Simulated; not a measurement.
**Relaxing Th3Au in the antiAuCu3 structure**

Computed with an electronic-structure code (plane waves, PAW, 420 eV cutoff): PBEsol, scalar-relativistic, no spin polarisation, Γ-centred 8×8×8 mesh, 0.05 eV Gaussian smearing; PAW files: the program's generated set soft_2.

The start was a prototype's sites filled with these elements, not a measured cell.

The start:

```
Th Au
1.0
     4.98623    0.00000    0.00000
     0.00000    4.98623    0.00000
     0.00000    0.00000    4.98623
Th Au
3 1
Direct
  0.00000 0.50000 0.50000
  0.50000 0.50000 0.00000
  0.50000 0.00000 0.50000
  0.00000 0.00000 0.00000
```

The first steps of the search for zero pressure:

```tsv
run	level	k-mesh	kind	V (Å³/atom)	P (GPa)	gap on the mesh (eV)
1	PBEsol	8×8×8	fixed cell	30.99	-8.2	metal
2	PBEsol	8×8×8	fixed cell	29.44	-5.5	metal
```

(1) At which volume does PBEsol reach zero pressure?

Answer:

(1) 27.21 Å³/atom, about 12.2 % under the start.

The steps that followed:

```tsv
run	level	k-mesh	kind	V (Å³/atom)	P (GPa)	E − E(final) (meV/atom)	gap on the mesh (eV)
3	PBEsol	8×8×8	fixed cell	27.97	-2.2	5.4	metal
4	PBEsol	8×8×8	fixed cell	27.21	-0.1	0.0	metal
```

Cell and atoms are those of this level's equilibrium.

The final structure (symmetry read at 0.01 Å). It takes space group Pm-3m (No. 221, cubic). Conventional cell: a = 4.774 Å, b = 4.774 Å, c = 4.774 Å, α = 90.00°, β = 90.00°, γ = 90.00°. Th (site symmetry 4/mmm) has 8 Th at 3.38 Å and 4 Au at 3.38 Å as nearest neighbours. Around Au (site symmetry m-3m) lie 12 Th at 3.38 Å. (Neighbours are counted to 15 % beyond the shortest distance.)

At the final geometry the gap, band path included, is zero (metallic). The equation of state gives B0 = 81 GPa and B0′ = 4.0. Against the elements' standard states, run alike and uncorrected, the formation energy is -0.12 eV/atom. The runs in the table took roughly 1.1 core-minutes.

**Reading the result.**

The calculation's cell holds 55 valence electrons, an odd number. Without magnetic order each band takes two, so one stays part-filled and the crystal must be a metal. (Only strong correlation, outside this picture, could make a Mott insulator of it.)

Spin–orbit coupling, which matters for such heavy elements, is left out.
